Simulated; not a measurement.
**ThAs, relaxed from a CuPt-type start to space group Fm-3m (read at 0.02 Å)**

The computed numbers are results of PBEsol, scalar-relativistic (no spin polarisation) in a plane-wave PAW code at 420 eV, Γ-centred 10×10×10 mesh, 0.05 eV Gaussian smearing. The datasets are the program's generated set soft_2.

```
Th As
1.0
     2.09993    1.21239    3.43724
    -2.09993    1.21239    3.43724
     0.00000   -2.42478    3.43724
Th As
1 1
Direct
  0.50000 0.50000 0.50000
  0.00000 0.00000 0.00000
```

This is a trial structure: such lanthanide and actinide compounds mostly take the rock-salt structure.

The run above is the reference. The same cell was run again with other input settings; several of them aren't fit for production, so the rows show the settings' effect and aren't properties of the material.

```tsv
keys changed	outcome	ΔE (meV/atom)	P (GPa)	gap on the mesh (eV)	cell moment (μB)	largest force component (eV/Å)	SCF iterations	rough core-seconds	new warnings
none (reference)	converged	0.0	0.0	metal	–	0.000	–	–	–
crystal.symmetry: {"detect": false}; scf.occupations.method: "gaussian" → "cold"; scf.occupations.width: 0.05 → 0.2	converged	-0.6	0.0	metal	–	0.000	6	40	–
scf.n_extra_bands: 8; kpoints.mp_grid.grid: [10, 10, 10] → [3, 3, 3]	converged	90.0	0.8	metal	–	0.000	6	1.1	–
scf.algorithm: "density_mixing"; scf.occupations.width: 0.05 → 0.3	converged	-1.0	0.1	metal	–	0.000	6	6	–
hamiltonian.hubbard: {"sites": [{"species": "Th", "l": "f", "u_eff": 4.0}], "double_counting": "fll"}	converged	–	2.2	metal	–	0.000	7	11	filled band counts differ across k points
crystal.symmetry: {"detect": false}; hamiltonian.xc: "pbesol" → "lda"	converged	–	-1.8	metal	–	0.000	6	50	–
kpoints.mp_grid.grid: [10, 10, 10] → [12, 12, 12]; kpoints.mp_grid.shift: [0.5, 0.5, 0.5]	converged	-0.1	0.0	metal	–	0.000	6	9	–
scf.eigensolver.kind: "davidson"	converged	0.0	0.0	metal	–	0.000	7	9	–
```

These changes also left energy (to 0.1 meV/atom), pressure, gap, moment and forces as in the reference: crystal.symmetry: {"detect": false}; basis.xc_grid: 1.

ΔE is the energy with the smearing extrapolated to zero. It is left out where the change alters the Hamiltonian or the spin treatment. The varied runs start from atomic densities (corrected by the program's trained start where that serves), with the default search for lower states unless a row changes it.

**Question.** What happens with these changes: scf.lower_state_search: "standard"; hamiltonian.xc: "pbesol" → "lda"?

**Answer.** outcome converged, P (GPa) -1.8, gap on the mesh (eV) metal, largest force component (eV/Å) 0.000, SCF iterations 6, rough core-seconds 6.

Changing scf.eigensolver.kind only steers the path to self-consistency, so the energy stays within 0.5 meV/atom.

Of the reference: Scalar-relativistic only: spin–orbit splittings of the heavy atoms' levels are missing. The cell is a metal with an odd number of electrons, and spin polarisation wasn't tried.
